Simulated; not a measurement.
**Notes on K3Sb2Au3**

```yaml
crystal:
  lattice:
    - [6.21496, 0.00000, 0.00000]
    - [-3.10748, 5.38231, 0.00000]
    - [-3.10748, 1.79410, 7.19296]
  atoms:
    - { symbol: K, position: [0.50000, 0.50000, 0.50000] }
    - { symbol: Au, position: [0.50000, 0.00000, 0.00000] }
    - { symbol: Au, position: [0.00000, 0.50000, 0.00000] }
    - { symbol: Au, position: [0.50000, 0.50000, 0.00000] }
    - { symbol: Sb, position: [0.24230, 0.75770, 0.72690] }
    - { symbol: Sb, position: [0.75770, 0.24230, 0.27310] }
    - { symbol: K, position: [0.08070, 0.91930, 0.24210] }
    - { symbol: K, position: [0.91930, 0.08070, 0.75790] }
```

Method: r2SCAN, no spin polarisation; PAW, plane waves to 500 eV, 5×5×5 Γ-centred mesh, fermi-dirac occupations (width 0.1 eV), atoms fixed.

Task: Where is the largest force?

Result: The largest is on Sb5 (and as large on other atoms): 0.32 eV/Å, components (0.00, 0.00, -0.32). It makes 138° with the line to a nearest neighbour, Au2 at 2.66 Å, pointing away from it.

Task: What do density and ELF say about some of the short contacts?

Result: Au–Sb at 2.66 Å: least valence density 0.46 e/Å³ and ELF 0.43 there. Au–Au at 3.11 Å: least valence density 0.20 e/Å³ and ELF 0.17 there. K–K at 3.48 Å: least valence density 0.02 e/Å³ and ELF 0.01 there, so no covalent bond. Both are smooth PAW fields, read partly inside the augmentation spheres.

Task: What is the band gap?

Result: The gap is 1.22 eV, indirect (the least direct gap found is 1.29 eV). A semilocal functional usually gives too small a gap.

Task: Which element gives electrons and which takes them?

Result: Bader charges in e: K +0.77 to +0.81, Sb -0.40, Au -0.52. In the mean K gives up most and Au takes most.

Task: What does the stress say?

Result: The pressure is 0.8 GPa (compression positive), so with the atoms held at these fractions the cell would first expand.

Origin: a database entry at a rescaled volume. Caveats: no spin-orbit coupling, which can shift this gap by tenths of an eV.

Time and hardware: the run behind this (8 atoms in its input) took 88 s on one thread (processor not recorded). The program was a development build.
